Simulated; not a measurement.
Question: NbO in space group Pm-3m (No. 221; Nb on 3c, O on 3d) is relaxed with PBE (plane waves, PAW). What lattice parameters of the conventional cell result?

Answer: a = 4.234 Å.

Question: Is it a metal or does it have a gap at this level?

Answer: No gap at this level.

The workflow started from an entry of the Crystallography Open Database (COD), which files this formula under 3 space groups. Its standing as an ambient phase is unchecked. The PBE relaxation kept the symmetry of its start; whether a distortion lowers the energy is not shown. The run is not spin-polarised. With an odd number of electrons in the cell and no spin polarisation, the count alone makes it a metal. Spin–orbit coupling is left out wherever it is not named.

Potentials: the later of the program's two PAW sets.
